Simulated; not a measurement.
PbS at seven volumes, the unnamed program at the r²SCAN level (PAW), shape and atoms relaxed at each. Up to 26.655 Å³/atom the crystal is rock salt; in the three larger cells it stretches along one threefold axis and the Pb and S sublattices shift against each other (polar, R3m). One row is withheld.

| V (Å³/atom) | P (GPa) | gap on the k-mesh (eV) |
|---|---|---|
| 24.256 | 6.67 | 0.29 |
| 25.056 | 4.09 | 0.44 |
| 25.856 | 1.88 | 0.58 |
| 26.655 | 0.00 | 0.69 |
| 27.455 | -1.26 | 0.87 |
| 28.255 | -2.15 | 1.04 |
| 29.054 | ? | ? |

Q: Fit the shown pressures and predict the withheld one.

A: P = (3/2)B₀(x^(7/2) − x^(5/2))[1 + (3/4)(B′ − 4)(x − 1)] with x = (V₀/V)^(2/3). Least squares on the six rows gives V₀ = 26.720 Å³/atom, B₀ = 49.0 GPa, B′ = 7.39. At V = 29.054, x = 0.9457 and P = -2.99 GPa. The run itself gave -2.70 GPa. The fit runs across the change from rock salt to the polar structure, so its B₀ and B′ aren't those of rock-salt PbS.

Q: Do the same for the gap.

A: A parabola in y = ln(V/V₀) gives E_g = 0.73 + (5.1)y + (7)y² eV; at y = 0.0837 that is 1.20 eV. The run gave 1.20 eV.

Spin–orbit coupling is left out wherever it is not named.

Potentials: the later of the program's two PAW sets.
